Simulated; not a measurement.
Relaxed hypothetical TaN (space group Pm-3m):

```xyz
12
Lattice="8.4264 0.0000 0.0000 4.2132 4.2132 0.0000 4.2132 0.0000 4.2132" Properties=species:S:1:pos:R:3 pbc="T T T"
Ta     8.4264     2.1066     2.1066
Ta    12.6396     2.1066     2.1066
Ta    10.5330     0.0000     2.1066
Ta     6.3198     0.0000     2.1066
Ta    10.5330     2.1066     0.0000
Ta     6.3198     2.1066     0.0000
N      2.1066     0.0000     0.0000
N      6.3198     0.0000     0.0000
N      8.4264     2.1066     0.0000
N      4.2132     2.1066     0.0000
N      8.4264     0.0000     2.1066
N      4.2132     0.0000     2.1066
```

A phonon eigenvector at R = (0.5, 0.5, 0.5) is frozen into this cell: atom i moves by Q times the vector below, so Q is the largest atomic displacement, in Å. The cell is held. It is one choice among 3 degenerate patterns. (q is in reciprocal vectors of the primitive cell; the cell shown is doubled to hold the pattern.)

```json
[
 {"atom": "Ta3", "x": "0.000", "y": "0.000", "z": "-1.000"},
 {"atom": "Ta4", "x": "0.000", "y": "0.000", "z": "1.000"},
 {"atom": "Ta5", "x": "0.000", "y": "1.000", "z": "0.000"},
 {"atom": "Ta6", "x": "0.000", "y": "-1.000", "z": "0.000"}
]
```

Atoms not listed stay in place.

Method: PBEsol (plane waves to 420 eV, PAW, scalar-relativistic). k mesh 11×11×11 (Γ-centred), Fermi-Dirac smearing 0.05 eV. Energies are smeared free energies. With partly filled bands, energies and forces of such displacements shift with the k mesh and the smearing. Spin-orbit coupling is left out, though Ta is heavy. TaN is run without spin polarisation. TaN was placed on the given prototype; in this space group it isn't among the measured cells at hand, so it is a hypothetical phase, unless it forms under other conditions; the measured ambient cells at hand have space group No. 189. TaN was relaxed with its symmetry unable to fall. ΔE is measured from the undisplaced structure. The last digit holds for this mesh only.

| Q (Å) | ΔE (meV/cell) |
|---|---|
| -0.1760 | 36.8 |
| -0.1467 | -21.0 |
| -0.1173 | withheld |
| -0.0880 | -37.8 |
| -0.0587 | -21.5 |
| -0.0293 | -6.2 |
| 0.0000 | 0.0 |
| 0.0293 | -6.2 |
| 0.0587 | -21.5 |
| 0.0880 | -37.8 |
| 0.1173 | withheld |
| 0.1467 | -21.0 |
| 0.1760 | 36.8 |

Task: Fit an even polynomial form (powers 2, 4, 6) to the given rows and predict ΔE at Q = 0.1173.

Result: Least squares on the 11 given rows: ΔE = (-7451)·Q² + (350900)·Q⁴ + (-2323000)·Q⁶, in meV/cell with Q in Å; root-mean-square residual 0.06 meV/cell. At 0.1173 the fit gives -42.1 meV/cell; the calculation gives -42.0 meV/cell, so the interpolation is off by -0.1 (-0.2 %). The quadratic term alone would give -102.5 meV/cell: it is negative, as the undisplaced cell is unstable along this move.

(A displaced cell: forces are minus the slopes of the energy, force constants its curvatures, and phonons follow from these.)
